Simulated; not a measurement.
BaGaHO2:
```
CELL_PARAMETERS angstrom
      3.97577     0.00000     0.00000
      0.00000     3.97577     0.00000
      0.00000     0.00000     3.84706
ATOMIC_POSITIONS crystal
  Ba 0.50000 0.50000 0.50000
  Ga 0.00000 0.00000 0.00000
  O  0.50000 0.00000 0.00000
  O  0.00000 0.50000 0.00000
  H  0.00000 0.00000 0.50000
```

Relaxed with PBEsol. Independent-particle spectrum: no excitons, no local fields, no scissors shift; 0.1 eV broadening; ε₁ of the summed bands alone.

**Question.** Tabulate the dielectric function from PBEsol (plane waves, PAW).

**Answer.** 

```csv
E (eV),ε₁ xx,ε₂ xx,ε₁ zz,ε₂ zz
0.0,5.59,0.00,7.94,0.00
0.3,5.62,0.00,8.41,0.01
0.6,5.71,0.02,8.74,2.68
0.9,5.83,0.10,6.73,2.69
1.2,5.97,0.19,6.10,2.25
1.5,6.29,0.47,5.84,1.95
1.8,6.17,0.87,5.75,1.74
2.1,6.06,1.04,5.75,1.61
2.4,6.01,1.17,5.83,1.53
2.7,6.02,1.27,5.96,1.50
3.0,6.07,1.40,6.16,1.52
3.3,6.17,1.56,6.42,1.61
3.6,6.27,1.80,6.76,1.79
3.9,6.33,2.04,7.18,2.10
4.2,6.58,2.43,7.71,2.57
4.5,6.58,2.89,8.50,3.32
4.8,6.55,3.82,10.16,5.98
5.1,5.56,3.83,6.87,8.72
5.4,5.40,3.30,2.09,10.04
5.7,6.85,3.47,1.30,5.82
6.0,7.13,6.60,1.94,4.97
6.3,3.63,8.17,2.51,4.56
6.6,2.25,5.55,2.26,4.64
6.9,2.42,5.33,2.38,4.66
7.2,2.42,4.77,1.81,4.81
7.5,2.29,4.54,1.56,3.87
7.8,2.54,4.48,1.93,3.81
8.1,1.97,4.96,2.39,3.39
8.4,1.26,4.30,2.71,4.19
8.7,2.00,3.75,3.35,4.87
9.0,2.81,4.07,2.59,5.38
9.3,1.83,5.77,-0.09,7.64
9.6,0.87,5.32,-1.02,4.75
9.9,-0.09,4.72,-0.86,3.77
10.2,-0.16,3.81,-0.25,3.22
10.5,0.10,3.50,-0.01,3.21
10.8,0.25,3.39,0.02,3.20
11.1,0.29,3.59,0.01,3.33
11.4,-0.24,3.78,0.08,3.60
11.7,-0.56,3.10,-0.68,2.90
12.0,-0.78,2.46,-0.89,2.50
```

With all bands, ε∞ without local fields is 5.82 (xx = yy), 8.16 (zz). DFPT, with local fields, gives 5.66 (xx = yy), 7.93 (zz).

Space group P4/mmm. The start of the workflow was typed in or built on a structure type; neither database checked (COD, Materials Project) lists it. Its standing as an ambient phase is unchecked. The PBEsol relaxation kept the symmetry of its start; phonons show weakly imaginary modes. Scalar-relativistic: spin–orbit coupling is off unless named, which matters more the heavier the elements.

Potentials: the earlier of the program's two PAW sets. The files were generated under PBE; for other functionals the program regenerates the frozen cores, and for LDA and PBEsol the local potential too.
